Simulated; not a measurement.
CsGeI3:
```cif
data_CsGeI3
_chemical_formula_sum 'Cs1 Ge1 I3'
_space_group_name_H-M_alt 'P 1'
_space_group_IT_number 1
_cell_length_a 6.10056
_cell_length_b 6.10056
_cell_length_c 6.10056
_cell_angle_alpha 88.383
_cell_angle_beta 88.383
_cell_angle_gamma 88.383
loop_
_space_group_symop_operation_xyz
  'x, y, z'
loop_
_atom_site_label
_atom_site_type_symbol
_atom_site_fract_x
_atom_site_fract_y
_atom_site_fract_z
_atom_site_occupancy
Cs1 Cs 0.59717 0.59717 0.59717 1
Ge1 Ge 0.12671 0.12671 0.12671 1
I1 I 0.09034 0.09034 0.58343 1
I2 I 0.09034 0.58343 0.09034 1
I3 I 0.58343 0.09034 0.09034 1
```

This is the PBE-relaxed structure.

Problem. All from the unnamed program at the PBE level (PAW), unless another level is named. Estimate the electron effective mass with spin–orbit coupling.

Solution. 0.14, 0.24, 10 mₑ (principal values).

Problem. Give the gap with spin–orbit coupling.

Solution. 0.89 eV.

Problem. Next, the valence-band maximum?

Solution. at T.

Space group R3m. The workflow started from a Materials Project entry (that database holds measured and hypothetical structures alike); the Crystallography Open Database files this formula in space group No. 160, but the cells were not matched. Whether it is the stable phase at ambient conditions was not checked. Symmetry was held in the PBE relaxation; of distortions, only those at the zone centre were tested. Spin–orbit coupling is left out wherever it is not named.

Potentials: the later of the program's two PAW sets.
